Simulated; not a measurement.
BiIO:
```
BiIO
1.0
    3.99358     0.00000     0.00000
    0.00000     3.99358     0.00000
    0.00000     0.00000     9.35930
Bi I O
2 2 2
Direct
  0.00000   0.50000   0.86975
  0.50000   0.00000   0.13025
  0.50000   0.00000   0.67210
  0.00000   0.50000   0.32790
  0.00000   0.00000   0.00000
  0.50000   0.50000   0.00000
```

Plane-wave PAW r²SCAN+D4 gives a gap of 1.92 eV without spin–orbit coupling, maximum on the Z–R line, 85 % of the way from Z, minimum on the Γ–Z line, 68 % of the way from Γ.

Question: What happens when spin–orbit coupling is switched on?

Answer: The gap drops by 0.41 eV, to 1.51 eV; maximum on the Z–R line, 83 % of the way from Z, minimum on the Γ–Z line, 61 % of the way from Γ.

Space group P4/nmm. The first step of the workflow began from a Materials Project structure, measured or hypothetical; the Crystallography Open Database files this formula in space group No. 129, but the cells were not matched. Its standing as an ambient phase is unchecked. Symmetry was held in the r²SCAN+D4 relaxation; whether a distortion lowers the energy is not shown.

Potentials: the later of the program's two PAW sets.
